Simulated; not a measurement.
Here is the system:

AgI:
```cif
data_Ag2I2
_chemical_formula_sum 'Ag2 I2'
_space_group_name_H-M_alt 'P 1'
_space_group_IT_number 1
_cell_length_a 4.48567
_cell_length_b 4.48567
_cell_length_c 7.33888
_cell_angle_alpha 90.000
_cell_angle_beta 90.000
_cell_angle_gamma 120.000
loop_
_space_group_symop_operation_xyz
  'x, y, z'
loop_
_atom_site_label
_atom_site_type_symbol
_atom_site_fract_x
_atom_site_fract_y
_atom_site_fract_z
_atom_site_occupancy
Ag1 Ag 0.33333 0.66667 0.00261 1
Ag2 Ag 0.66667 0.33333 0.50261 1
I1 I 0.33333 0.66667 0.37729 1
I2 I 0.66667 0.33333 0.87729 1
```

This is the LDA-relaxed structure.

### Question
All from plane-wave PAW LDA, unless another level is named. Predict the static dielectric constant ε0 (ions relaxed, cell fixed).

### Answer
6.95 (xx = yy), 7.18 (zz).

### Question
Predict the Born charges (a third of the trace).

### Answer
Ag +1.14, I -1.14 e.

Space group P6_3mc (wurtzite). The cell was relaxed with LDA under the symmetry of its start; of distortions, only those at the zone centre were tested. The run is not spin-polarised. Spin–orbit coupling is left out wherever it is not named.

Potentials: the later of the program's two PAW sets.
